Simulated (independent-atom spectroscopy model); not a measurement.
Simulated ion backscattering from a thin film (Rutherford cross sections with L'Ecuyer screening, mean atomic weights, no energy loss or resonances); ideal resolution, and atoms about as light as the ion give no peak. Conditions: 1.5 MeV ⁴He ions, scattering angle 150°.

Q: Which composition gives this spectrum?

```
energy (keV)  relative intensity
        1221                68.9
        1303                23.7
        1370               100.0
```

In this model the signal per atom, relative to the largest, is 0.230 for the peak at 1221, 0.474 for the peak at 1303, 1.00 for the peak at 1370.

A. HoGe₂Pd
B. Ho₃Ge₄Pd₄
C. HoGe₂Pd₂
D. Ho₂Ge₆Pd

A: D. Assignments: 1221 Ge, 1303 Pd, 1370 Ho. Intensity over signal per atom gives Ge 68.9/0.230 ≈ 300, Pd 23.7/0.474 ≈ 50, Ho 100.0/1.00 ≈ 100, in the ratio 6 : 1 : 2.
